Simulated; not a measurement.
An unnamed-code run. Input:

Unnamed-code input:
```yaml
crystal:
  lattice:
    - [3.1914488866, 0.0, 0.0]
    - [-1.5957244433, 2.7638758107, 0.0]
    - [0.0, 0.0, 3.1568013116]
  atoms:
    - { symbol: Mo, position: [0.0, 0.0, 0.0] }
    - { symbol: P, position: [0.3333333333, 0.6666666667, 0.5] }
kpoints:
  mp_grid: { grid: [15, 15, 13] }
  band_path:
    path:
      - [[0.0, 0.0, 0.0], [0.5, 0.0, 0.0], [0.3333333333, 0.3333333333, 0.0], [0.0, 0.0, 0.0], [0.0, 0.0, 0.5], [0.5, 0.0, 0.5], [0.3333333333, 0.3333333333, 0.5], [0.0, 0.0, 0.5]]  # Γ-M-K-Γ-A-L-H-A
      - [[0.5, 0.0, 0.5], [0.5, 0.0, 0.0]]  # L-M
      - [[0.3333333333, 0.3333333333, 0.5], [0.3333333333, 0.3333333333, 0.0]]  # H-K
    npoints: 12
basis: { xc_grid: 2 }
hamiltonian:
  xc: lda
  pseudopotentials: { paw: { folder: ./paw }, kind: paw }
scf:
  n_extra_bands: 8
  convergence: { dr2_threshold: 0.0000000001 }
  occupations: { method: gaussian, width: 0.05 }
checkpoint: { write: metal.run }
output:
  forces: true
  stress: true
  eigenvalues: true
  cutoff_correction: 700 eV
  dos:
    e_range: [-15.0, 12.0]
    de: 0.05
    nscf_kmesh: { grid: [22, 22, 20] }
    projected: { site_lists: { cell: [Mo, P] } }
```

Output (shortened):

```
Pseudopotentials: kind: paw
Pseudopotential: Mo, paw, valence charge 14
Pseudopotential: P, paw, valence charge 5
Functional definition: SPW92
Crystal: 2 atoms, lattice volume = 27.845 Å³
Basis set: ecut = 420 eV, 551 PW (Γ), exchange–correlation on 48×48×48 points (8 copies of the dense FFT grid, shifted against one another)
Bands: 18, of which v1, the nominal top of the filled ones, is band 10 counted from 1 (9 counted from 0)
Symmetry: 12 space group operations
Space group: P-6m2 (ITA 187), of the structure as read, at distance tolerance 3.0e-5 Å
k-points: 189 of 2925 (time reversal used)
PAW frozen core: Mo, regenerated for the run's functional, and the local potential with it
PAW frozen core: P, regenerated for the run's functional, and the local potential with it
Initial density: superposition of atomic densities (chi_scale 0.1, normalization cell, long waves kept (reshape's long-wave potential 0.00 eV rms))
Initial wavefunctions: pseudopotential atomic-orbital guess
Eigensolver: davidson
Functional: x = slater, c = lda
SCF iter   1: F=—  HF=-5571.404557 eV  |F-HF|=—  |Δ(HF+E_count)|=         —  Δρ=9.60e-2  dr2=3.62e0  ethr=3.10e-3  ⟨swp⟩=6.0  Hψ=19540  notcnv=0  defer=42
all-band conjugate gradients solve this SCF's bands
preconditioner: auto → none
SCF iter   2: F=—  HF=-5570.889388 eV  |F-HF|=—  |Δ(HF+E_count)|=   5.15e-1  Δρ=6.73e-2  dr2=1.85e0  ethr=3.10e-3  ⟨swp⟩=2.0  Hψ=5981  notcnv=0  defer=495
SCF iter   3: F=—  HF=-5570.410407 eV  |F-HF|=—  |Δ(HF+E_count)|=   4.79e-1  Δρ=4.42e-3  dr2=4.06e-3  ethr=3.10e-3  ⟨swp⟩=3.3  Hψ=5630  notcnv=0  defer=495
SCF iter   4: F=—  HF=-5570.410053 eV  |F-HF|=—  |Δ(HF+E_count)|=   3.54e-4  Δρ=9.99e-4  dr2=2.31e-4  ethr=2.14e-5  ⟨swp⟩=2.5  Hψ=6402  notcnv=0  defer=498
SCF iter   5: F=—  HF=-5570.409994 eV  |F-HF|=—  |Δ(HF+E_count)|=   5.90e-5  Δρ=2.09e-4  dr2=7.90e-6  ethr=1.22e-6  ⟨swp⟩=2.7  Hψ=4667  notcnv=0  defer=498
SCF iter   6: F=—  HF=-5570.409994 eV  |F-HF|=—  |Δ(HF+E_count)|=   6.40e-7  Δρ=2.72e-5  dr2=6.75e-8  ethr=4.16e-8  ⟨swp⟩=2.6  Hψ=4427  notcnv=0  defer=498
SCF iter   7: F=—  HF=-5570.409994 eV  |F-HF|=—  |Δ(HF+E_count)|=   6.87e-7  Δρ=4.09e-6  dr2=1.21e-9  ethr=3.55e-10  ⟨swp⟩=2.4  Hψ=4222  notcnv=0  defer=498
SCF iter   8: F=-5570.409994 eV  HF=-5570.409994 eV  |F-HF|=1.82e-12  |Δ(HF+E_count)|=  2.15e-10  Δρ=2.63e-7  dr2=4.71e-12  ethr=1.00e-12  ⟨swp⟩=10.1  Hψ=15733  notcnv=0
SCF 1 converged in 8 iterations: F = -5570.409994 eV  dr2 = 4.71e-12
NSCF: frozen V_eff on 111 k-points
NSCF: frozen V_eff on 572 k-points
SCF converged after 8 iterations
Free energy (F): -5570.409994 eV
Harris-Foulkes:  -5570.409994 eV  (|F-HF|=1.82e-12)
Internal energy: -5570.408738 eV  (E = F + TS)
E sigma→0 (E₀):  -5570.409366 eV
Entropy (-TS):   -0.001257 eV (-0.628 meV/atom)
Estimated correction to a cutoff of 700 eV: -0.001075 eV
Fermi energy:    17.597946 eV
--- Per-component energies (eV) ---
  E_band       = -56.035010
  E_kinetic    = 498.990219
  E_local      = -993.517830  (includes V_loc(G=0)·N_el)
  E_nonlocal   = 187.372137
  E_hartree    = 353.951344
  E_xc         = -250.641973
  E_vxc        = -284.856710  (∫ρ·V_xc dr)
  E_paw        = -3629.641134  (= ΣΔE_a)
  E_vpaw       = -171.925559  (= ΣTr[D̂ρ^β])
  E_aug_tail   = 0.000043  (compensation charges beyond the density's cutoff)
  E_ewald      = -1737.511711
  E_core_change = 0.590167  (= ΣΔE_core)
  E_smearing   = -0.001257  (= −TS)
  E_closure    = 0.000000  (closes the sum)
  Σ components = -5570.409994   (vs F -5570.409994, Δ=0.00e0)
  [band-id]    e_kinetic+e_local+e_nonlocal+2·e_hartree+e_vxc+e_vpaw+e_augmentation_tail = -56.035013   (vs E_band -56.035010, Δ=-2.89e-6)
--- Forces (eV/Å), atoms counted from 1 ---
  atom   1  Mo     0.00000000     0.00000000     0.00000000
  atom   2  P      0.00000000     0.00000000     0.00000000
  max |Σ_I F_I| component: 2.96e-16 eV/Å
--- Stress (GPa, compression-positive) ---
       -0.004333       0.000000       0.000000
        0.000000      -0.004333       0.000000
        0.000000       0.000000       0.002770
  P = ⅓ Tr σ = -0.0020 GPa (-0.020 kbar)
  The stress holds the Pulay correction. Without it, at fixed plane waves, as pw.x and ABINIT print it: P = -0.0216 GPa
  The stress includes an estimate of the error left by incomplete SCF convergence (largest component 0.0000 GPa).
--- Band table (eV; the first three rows and the last of 189) ---
  k-point 0: bands = ["-43.4184", "-17.6289", "-17.4106", "-17.4106", "3.5302", "13.2239", "14.1972", "14.1972", "16.9676", "17.9091", "17.9091", "21.8790", "21.8790", "23.2142", "26.6736", "26.6736", "26.8341", "31.2963"]
  k-point 1: bands = ["-43.4170", "-17.6487", "-17.4089", "-17.4089", "3.6314", "13.1214", "14.2440", "14.2440", "16.9059", "17.6464", "17.6464", "22.0944", "22.0944", "23.2932", "26.5398", "26.5398", "27.2172", "31.6586"]
  k-point 2: bands = ["-43.4133", "-17.7032", "-17.4042", "-17.4042", "3.9266", "12.7491", "14.3771", "14.3771", "16.8944", "17.0703", "17.0703", "22.3534", "22.3534", "23.5159", "26.5436", "26.5436", "28.2070", "32.4898"]
  k-point 188: bands = ["-43.3534", "-17.8611", "-17.6516", "-17.6172", "6.7076", "10.5456", "11.8331", "14.3211", "16.2105", "19.1917", "21.1045", "22.0407", "22.0482", "22.4565", "23.5779", "28.5994", "28.8379", "32.4542"]
  band table: 18 of 18 bands, residual norms ≤ 1.0e-3 eV
```

Cost: around 30 core-seconds (rough) on shared cores.

Symmetry was held in the LDA relaxation; of distortions, only those at the zone centre were tested. The run is not spin-polarised. Scalar-relativistic: spin–orbit coupling is off unless named, which matters more the heavier the elements.

Potentials: the earlier of the program's two PAW sets. The files were generated under PBE; for other functionals the program regenerates the frozen cores, and for LDA and PBEsol the local potential too.

The unnamed code is a plane-wave DFT program.
